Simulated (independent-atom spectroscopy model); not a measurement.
# EuNi₉Ge₄: electron backscattering and penetration

Material: EuNi₉Ge₄, density 8.502 g/cm³ (from a DFT-relaxed cell). Monte Carlo simulation with 6000 electron tracks, free-atom Dirac elastic cross sections and the Joy-Luo stopping power; no straggling, secondaries or channelling.

Beam tilt 0° from the normal.

```tsv
beam (keV)	backscatter coefficient	mean exit energy / beam energy	depth holding 99 % of tracks (nm)	median deposition depth (nm)	radius holding 90 % of exits (nm)
5	0.33	0.70	110	35	61
7	0.32	0.70	190	60	100
30	0.32	0.70	2100	640	1200
```

Run: 1.3 s of CPU time on 1 thread of Intel(R) Xeon(R) Processor @ 2.60GHz (shared host), peak memory 0.87 GiB.
